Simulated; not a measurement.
Method: DFT PBE, scalar-relativistic, plane waves, PAW. All cells share a 420 eV cutoff and Γ-centred k meshes spaced at most about 0.3 Å⁻¹ (about 0.25 or finer for metals, 2π included). No spin polarisation in the final relaxations.

These are static total energies at zero pressure. All come from trial cells, and lower structures may exist.

Question: Order these relaxed structures of B2Pt3 by energy, lowest first, with the energy over the lowest of them.
1.

```
B Pt
1.0
     3.84081    0.00000    0.00000
     0.00000    3.84081    0.00000
     0.00000    0.00000    4.23601
B Pt
2 3
Cartesian
  0.0000 0.0000 2.9497
  0.0000 0.0000 1.2864
  1.9204 1.9204 2.1180
  1.9204 0.0000 0.0000
  0.0000 1.9204 0.0000
```

2.

```
B Pt
1.0
     4.14961    0.00000    0.00000
     0.00000    4.14961    0.00000
     0.00000    0.00000    4.14961
B Pt
2 3
Direct
  0.50000 0.50000 0.50000
  0.00000 0.00000 0.00000
  0.00000 0.50000 0.50000
  0.50000 0.00000 0.50000
  0.50000 0.50000 0.00000
```

3.

```
B Pt
1.0
     3.62483    0.00000    0.00000
    -1.81242    3.13920    0.00000
     0.00000    0.00000    5.54233
B Pt
2 3
Direct
  0.66667 0.33333 0.75585
  0.33333 0.66667 0.24415
  0.66667 0.33333 0.33362
  0.33333 0.66667 0.66638
  0.00000 0.00000 0.00000
```

Answer: 3 (0 meV/atom), 1 (322 meV/atom), 2 (897 meV/atom). Forms: 3 La2O3 (A sesquioxide) type, P-3m1; 1 P4/mmm; 2 Pm-3m. Counting B atoms around Pt (those within 1.25 times the shortest such distance or 1.15 times the sum of covalent radii; the shortest distance is added where it exceeds 1.18 times the sum of covalent radii; a slash parts the counts of unlike sites): cell 3 has Pt 4/6; cell 1 has Pt 4/8 from 2.8 Å; cell 2 has Pt 2. Cell 1 holds B–B pairs (shortest 1.66 Å) (bonds between like non-metal atoms; other contacts aren't counted).

Spin–orbit coupling, which can matter for Pt, is left out. A magnetic state wasn't ruled out in cells without spin, among them Pm-3m. Cells relaxed within their symmetry can be saddle points. Some types were kept out of the candidates beforehand, so the set may lack a known form.

Run times: 3 of the runs behind this (PBE cell relaxation; inputs of 5 atoms) took 33 s to 1.8 min of wall time each, on one thread of Arm Neoverse V1. Launch command: `dft run input.yaml --threads 1 --pin off --max-ram 2560MiB --backend cpu --events-out ev --progress --plain --runs-dir out`. The hosts were shared, and the program was a development build.
